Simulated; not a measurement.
One crystal and one scan (scan of one atom of the cell) at two levels, r2SCAN+rVV10 (plane waves to 500 eV, PAW, scalar-relativistic) and PBE-D3(BJ) (plane waves to 420 eV, PAW, scalar-relativistic), each from its own relaxed cell and on its own mesh. The cell shown is that of r2SCAN+rVV10.

TaS$_{2}$ (CdI2 type)

```yaml
crystal:
  lattice:
    - [3.36644, 0.00000, 0.00000]
    - [-1.68322, 2.91543, 0.00000]
    - [0.00000, 0.00000, 5.95434]
  atoms:
    - { symbol: Ta, position: [0.00000, 0.00000, 0.00000] }
    - { symbol: S, position: [0.33333, 0.66667, 0.25511] }
    - { symbol: S, position: [0.66667, 0.33333, 0.74489] }
```

In this cell atom 3 (S, nearest neighbour Ta at 2.467 Å; its periodic images, 3.4 Å or more away, move with it) is moved by s along Cartesian x, unit vector (1.000, 0.000, 0.000); all other atoms and the cell stay fixed.

E stands for the smeared free energy. Spin-orbit coupling is left out, though Ta is heavy. TaS2 is run without spin polarisation. TaS2 was relaxed with its symmetry unable to fall. With partly filled bands, energies and forces of such displacements shift with the k mesh and the smearing. Percentages come from the unrounded values. Both scans cover s from -0.490 to 0.490 Å.

Results of r2SCAN+rVV10:

```
Quantity                                                                                              Value
-------------------------------------------  --------------------------------------------------------------
Lattice constant a (Å)                                                                                3.366
Lattice constant c (Å)                                                                                5.954
Relaxed volume (Å³/atom)                                                                              19.48
Force along the line at s = -0.490 Å (eV/Å)                                                           3.238
Symmetry of the curve                                                         even: the same for both signs
Shape of the curve                           a single well with its minimum at or next to zero displacement
```

Task: What does PBE-D3(BJ) give for the same quantities?

Result: 
| quantity | PBE-D3(BJ) | r2SCAN+rVV10 − PBE-D3(BJ) |
|---|---|---|
| Lattice constant a (Å) | 3.329 | +0.037 (+1.1 %) |
| Lattice constant c (Å) | 5.785 | +0.169 (+2.9 %) |
| Relaxed volume (Å³/atom) | 18.51 | +0.97 (+5.3 %) |
| Force along the line at s = -0.490 Å (eV/Å) | 3.213 | +0.025 (+0.8 %) |

r2SCAN+rVV10 gives the higher value for: lattice constant a; lattice constant c; relaxed volume. They agree on: force along the line at s = -0.490 Å (within 1.5 %). Both give the same symmetry of the curve: even: the same for both signs.

(For displaced atoms, the force is minus the slope of the energy, and its curvature is a force constant, which sets phonon frequencies.)
